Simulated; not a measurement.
Input:

Input:
```yaml
crystal:
  lattice:
    - [0.0, 3.3263830084, 3.3263830084]
    - [3.3263830084, 0.0, 3.3263830084]
    - [3.3263830084, 3.3263830084, 0.0]
  atoms:
    - { symbol: Hg, position: [0.0, 0.0, 0.0] }
    - { symbol: Te, position: [0.25, 0.25, 0.25] }
kpoints:
  mp_grid: { grid: [11, 11, 11] }
basis: { xc_grid: 2 }
hamiltonian:
  xc: pbe
  pseudopotentials: { paw: { folder: ./paw }, kind: paw }
scf:
  occupations: { method: gaussian, width: 0.05 }
relax:
  f_tol: 0.01
  max_steps: 60
  cell: { stress_tol: 0.004 }
output: { eigenvalues: true }
```

Output (shortened):

```
Pseudopotential: Hg, paw, valence charge 20
Pseudopotential: Te, paw, valence charge 16
Functional definition: PBE
Crystal: 2 atoms, lattice volume = 73.612 Å³
Basis set: ecut = 420 eV, 1459 PW (Γ), exchange–correlation on 64×64×64 points (8 copies of the dense FFT grid, shifted against one another)
Bands: 22, of which v1, the nominal top of the filled ones, is band 18 counted from 1 (17 counted from 0)
Symmetry: 24 space group operations
Space group: F-43m (ITA 216), of the structure as read, at distance tolerance 4.2e-5 Å
k-points: 56 of 1331 (time reversal used)
SCF iter   1: F=—  HF=-20796.046145 eV  |F-HF|=—  |Δ(HF+E_count)|=         —  Δρ=1.88e-2  dr2=3.69e-1  ethr=3.10e-3  ⟨swp⟩=7.2  Hψ=6245  notcnv=0
preconditioner: auto → none
SCF iter   2: F=—  HF=-20795.973680 eV  |F-HF|=—  |Δ(HF+E_count)|=   7.25e-2  Δρ=9.50e-3  dr2=4.98e-2  ethr=1.02e-3  ⟨swp⟩=3.0  Hψ=2570  notcnv=0
SCF iter   3: F=—  HF=-20795.962623 eV  |F-HF|=—  |Δ(HF+E_count)|=   1.11e-2  Δρ=4.26e-3  dr2=9.98e-3  ethr=1.38e-4  ⟨swp⟩=3.0  Hψ=2522  notcnv=0
SCF iter   4: F=—  HF=-20795.962716 eV  |F-HF|=—  |Δ(HF+E_count)|=   9.27e-5  Δρ=1.63e-3  dr2=1.52e-3  ethr=2.77e-5  ⟨swp⟩=1.0  Hψ=1240  notcnv=0
SCF iter   5: F=—  HF=-20795.962730 eV  |F-HF|=—  |Δ(HF+E_count)|=   1.38e-5  Δρ=3.21e-4  dr2=4.42e-5  ethr=4.22e-6  ⟨swp⟩=2.4  Hψ=1554  notcnv=0
SCF iter   6: F=—  HF=-20795.962747 eV  |F-HF|=—  |Δ(HF+E_count)|=   1.78e-5  Δρ=6.28e-5  dr2=1.14e-6  ethr=1.23e-7  ⟨swp⟩=3.0  Hψ=2183  notcnv=0
SCF iter   7: F=—  HF=-20795.962748 eV  |F-HF|=—  |Δ(HF+E_count)|=   8.27e-7  Δρ=1.89e-5  dr2=2.71e-7  ethr=2.78e-10  ⟨swp⟩=8.3  Hψ=6159  notcnv=0
SCF iter   8: F=-20795.962748 eV  HF=-20795.962748 eV  |F-HF|=1.95e-9  |Δ(HF+E_count)|=   8.20e-8  Δρ=2.84e-6  dr2=5.99e-9  ethr=2.78e-10  ⟨swp⟩=4.9  Hψ=4284  notcnv=0
SCF 1 converged in 8 iterations: F = -20795.962748 eV  dr2 = 5.99e-9
relax step   1: F+E_penalty+E_count = -20795.96274823 eV  Δ(F+E_penalty+E_count) = +0.000e0 eV  max|allowed force component| = 1.388e-16 eV/Å  Δτ_max = 0.0000 Å  P = -0.032 GPa  Ω = 73.612 Å³  (8 SCF iters, dr2 threshold 1.00e-7 eV, accepted)
Crystal: 2 atoms, lattice volume = 73.527 Å³
iter 1 solved again at ethr=4.48e-9 eV; its pass at ethr=3.10e-3 eV (dr2=1.61e-6 eV) is discarded
SCF iter   1: F=—  HF=-20795.962770 eV  |F-HF|=—  |Δ(HF+E_count)|=         —  Δρ=3.59e-5  dr2=1.27e-6  ethr=4.48e-9  ⟨swp⟩=3.0  Hψ=7587  notcnv=0
preconditioner: auto → none
SCF iter   2: F=—  HF=-20795.962770 eV  |F-HF|=—  |Δ(HF+E_count)|=   3.00e-7  Δρ=1.58e-5  dr2=2.06e-7  ethr=3.54e-9  ⟨swp⟩=2.0  Hψ=1681  notcnv=0
SCF iter   3: F=—  HF=-20795.962770 eV  |F-HF|=—  |Δ(HF+E_count)|=   4.65e-8  Δρ=6.58e-6  dr2=2.14e-8  ethr=5.71e-10  ⟨swp⟩=2.0  Hψ=1727  notcnv=0
SCF iter   4: F=-20795.962770 eV  HF=-20795.962770 eV  |F-HF|=4.73e-10  |Δ(HF+E_count)|=   1.15e-8  Δρ=9.28e-7  dr2=3.77e-10  ethr=6.91e-12  ⟨swp⟩=4.8  Hψ=5602  notcnv=0
SCF 2 converged in 4 iterations: F = -20795.962770 eV  dr2 = 3.77e-10
relax step   2: F+E_penalty+E_count = -20795.96277038 eV  Δ(F+E_penalty+E_count) = -2.215e-5 eV  max|allowed force component| = 8.666e-17 eV/Å  Δτ_max = 0.0000 Å  P = +0.008 GPa  Ω = 73.527 Å³  energy of the carried Pulay correction = +1.583e-5 eV  (4 SCF …
Crystal: 2 atoms, lattice volume = 73.544 Å³
iter 1 solved again at ethr=1.64e-10 eV; its pass at ethr=3.10e-3 eV (dr2=5.89e-8 eV) is discarded
SCF iter   1: F=—  HF=-20795.962767 eV  |F-HF|=—  |Δ(HF+E_count)|=         —  Δρ=6.24e-6  dr2=4.05e-8  ethr=1.64e-10  ⟨swp⟩=3.0  Hψ=7576  notcnv=0
preconditioner: auto → none
SCF iter   2: F=—  HF=-20795.962768 eV  |F-HF|=—  |Δ(HF+E_count)|=   5.28e-7  Δρ=2.66e-6  dr2=6.43e-9  ethr=1.12e-10  ⟨swp⟩=2.1  Hψ=1751  notcnv=0
SCF iter   3: F=—  HF=-20795.962768 eV  |F-HF|=—  |Δ(HF+E_count)|=   1.96e-9  Δρ=9.42e-7  dr2=3.97e-10  ethr=1.79e-11  ⟨swp⟩=2.0  Hψ=1683  notcnv=0
SCF iter   4: F=-20795.962768 eV  HF=-20795.962768 eV  |F-HF|=3.64e-12  |Δ(HF+E_count)|=  9.82e-11  Δρ=1.00e-7  dr2=3.43e-12  ethr=1.00e-12  ⟨swp⟩=5.9  Hψ=5092  notcnv=0
SCF 3 converged in 4 iterations: F = -20795.962768 eV  dr2 = 3.43e-12
relax step   3: F+E_penalty+E_count = -20795.96276768 eV  Δ(F+E_penalty+E_count) = +2.698e-6 eV  max|allowed force component| = 3.975e-17 eV/Å  Δτ_max = 0.0000 Å  P =  0.000 GPa  Ω = 73.544 Å³  energy of the carried Pulay correction = +1.274e-5 eV  (4 SCF …
Crystal: 2 atoms, lattice volume = 73.544 Å³
iter 1 solved again at ethr=2.34e-7 eV; its pass at ethr=3.10e-3 eV (dr2=8.43e-5 eV) is discarded
SCF iter   1: F=—  HF=-20795.962756 eV  |F-HF|=—  |Δ(HF+E_count)|=         —  Δρ=1.90e-6  dr2=2.22e-9  ethr=2.34e-7  ⟨swp⟩=3.8  Hψ=9598  notcnv=0
preconditioner: auto → none
SCF iter   2: F=—  HF=-20795.962757 eV  |F-HF|=—  |Δ(HF+E_count)|=   1.23e-6  Δρ=1.69e-6  dr2=2.73e-9  ethr=6.16e-12  ⟨swp⟩=4.1  Hψ=3178  notcnv=0
SCF iter   3: F=—  HF=-20795.962757 eV  |F-HF|=—  |Δ(HF+E_count)|=  7.24e-10  Δρ=7.52e-7  dr2=3.41e-10  ethr=6.16e-12  ⟨swp⟩=2.0  Hψ=1579  notcnv=0
SCF iter   4: F=—  HF=-20795.962757 eV  |F-HF|=—  |Δ(HF+E_count)|=  7.28e-12  Δρ=2.93e-7  dr2=4.24e-11  ethr=9.48e-13 (applied; sched 1.00e-12)  ⟨swp⟩=2.0  Hψ=1743  notcnv=0
SCF iter   5: F=—  HF=-20795.962757 eV  |F-HF|=—  |Δ(HF+E_count)|=  7.28e-12  Δρ=6.60e-8  dr2=4.20e-12  ethr=1.18e-13 (applied; sched 1.00e-12)  ⟨swp⟩=2.6  Hψ=1785  notcnv=0
SCF iter   6: F=—  HF=-20795.962757 eV  |F-HF|=—  |Δ(HF+E_count)|=    0.00e0  Δρ=2.70e-8  dr2=7.87e-13  ethr=1.17e-14 (applied; sched 1.00e-12)  ⟨swp⟩=2.0  Hψ=1745  notcnv=0
SCF iter   7: F=-20795.962757 eV  HF=-20795.962757 eV  |F-HF|=0.00e0  |Δ(HF+E_count)|=  3.64e-12  Δρ=9.64e-9  dr2=8.60e-14  ethr=1.00e-12  ⟨swp⟩=4.3  Hψ=5085  notcnv=0
SCF 4 converged in 7 iterations: F = -20795.962757 eV  dr2 = 8.60e-14
relax step   4: F+E_penalty+E_count = -20795.96275685 eV  Δ(F+E_penalty+E_count) = +1.083e-5 eV  max|allowed force component| = 8.327e-17 eV/Å  Δτ_max = 0.0000 Å  P = +0.000 GPa  Ω = 73.544 Å³  stress off target by 2.18e-5 GPa  SCF on the basis re-selected at …
basis re-selected at this cell: Δ(F+E_penalty+E_count) = +1.083e-5 eV, ΔP = +0.000 GPa vs the last step
the relaxation is at rest under the 24 symmetry operations that the run kept from its start: a minimum is not shown …
SCF converged after 7 iterations
Stability not checked: this state was not tested for a lower state beside it, because too few of the mixer's solves of this state at the end of the SCF gave a …
Free energy (F): -20795.962757 eV
Harris-Foulkes:  -20795.962757 eV  (|F-HF|=0.00e0)
Internal energy: -20795.962691 eV  (E = F + TS)
E sigma→0 (E₀):  -20795.962724 eV
Entropy (-TS):   -0.000066 eV (-0.033 meV/atom)
Fermi energy:    7.424524 eV
--- Per-component energies (eV) ---
  E_band       = -807.471020
  E_kinetic    = 745.942106
  E_local      = -5336.522804  (includes V_loc(G=0)·N_el)
  E_nonlocal   = 148.361591
  E_hartree    = 2418.055452
  E_xc         = -331.754733
  E_vxc        = -350.081106  (∫ρ·V_xc dr)
  E_paw        = -14628.436374  (= ΣΔE_a)
  E_vpaw       = -851.282254  (= ΣTr[D̂ρ^β])
  E_aug_tail   = 0.000565  (compensation charges beyond the density's cutoff)
  E_ewald      = -3811.608493
  E_smearing   = -0.000066  (= −TS)
  E_closure    = 0.000000  (closes the sum)
  Σ components = -20795.962757   (vs F -20795.962757, Δ=0.00e0)
  [band-id]    e_kinetic+e_local+e_nonlocal+2·e_hartree+e_vxc+e_vpaw+e_augmentation_tail = -807.470999   (vs E_band -807.471020, Δ=2.07e-5)
--- Forces (eV/Å), atoms counted from 1 ---
  atom   1  Hg     0.00000000     0.00000000     0.00000000
  atom   2  Te     0.00000000     0.00000000     0.00000000
  max |Σ_I F_I| component: 3.70e-17 eV/Å
--- Stress (GPa, compression-positive) ---
        0.000022       0.000000       0.000000
        0.000000       0.000022       0.000000
        0.000000       0.000000       0.000022
  P = ⅓ Tr σ = 0.0000 GPa (0.000 kbar)
--- Band table (eV; the first three rows and the last of 56) ---
  k-point 0: bands = ["-107.2473", "-55.6070", "-55.6070", "-55.6070", "-29.0809", "-29.0809", "-29.0809", "-29.0760", "-29.0760", "-4.0067", "0.5213", "0.5213", "0.5213", "0.9539", "0.9539", "6.4855", "7.4075", "7.4075", "7.4075", "11.7952", "11.7952", "11.7952"]
  k-point 1: bands = ["-107.2473", "-55.6070", "-55.6070", "-55.6070", "-29.0810", "-29.0809", "-29.0809", "-29.0760", "-29.0760", "-3.9721", "0.5309", "0.5309", "0.5365", "0.9530", "0.9530", "5.9042", "7.3283", "7.3283", "7.8013", "11.6829", "11.9087", "11.9087"]
  k-point 2: bands = ["-107.2473", "-55.6070", "-55.6070", "-55.6070", "-29.0810", "-29.0809", "-29.0809", "-29.0760", "-29.0760", "-3.8770", "0.5558", "0.5558", "0.5920", "0.9521", "0.9521", "4.9597", "7.1314", "7.1314", "8.1577", "11.8157", "12.1713", "12.1713"]
  k-point 55: bands = ["-107.2473", "-55.6071", "-55.6071", "-55.6070", "-29.0811", "-29.0809", "-29.0806", "-29.0760", "-29.0758", "-3.3782", "0.7081", "0.7368", "0.9067", "0.9419", "1.4214", "2.4060", "5.0360", "5.4239", "10.2081", "11.9694", "12.8362", "13.8645"]
--- Relaxed structure (3 steps of the walk, 3 accepted, 1 SCFs on fresh bases) ---
  F+E_penalty+E_count = -20795.96275685 eV   max|allowed force component| = 8.327e-17 eV/Å   (the final SCF, on the basis selected at the relaxed cell)
  cell:  # Å, volume = 73.5436 Å³
    - [0.0, 3.325356922523399, 3.325356922523399]
    - [3.325356922523399, 0.0, 3.325356922523399]
    - [3.325356922523399, 3.325356922523399, 0.0]
  atoms:
    - { symbol: Hg, position: [0.0, 0.0, 0.0] }
    - { symbol: Te, position: [0.25, 0.25, 0.25] }
```

Cost: around 70 core-seconds (rough) on shared cores.

Symmetry was held in the PBE relaxation. Spin–orbit coupling is left out wherever it is not named.

Potentials: the earlier of the program's two PAW sets.

The program is a plane-wave DFT code.
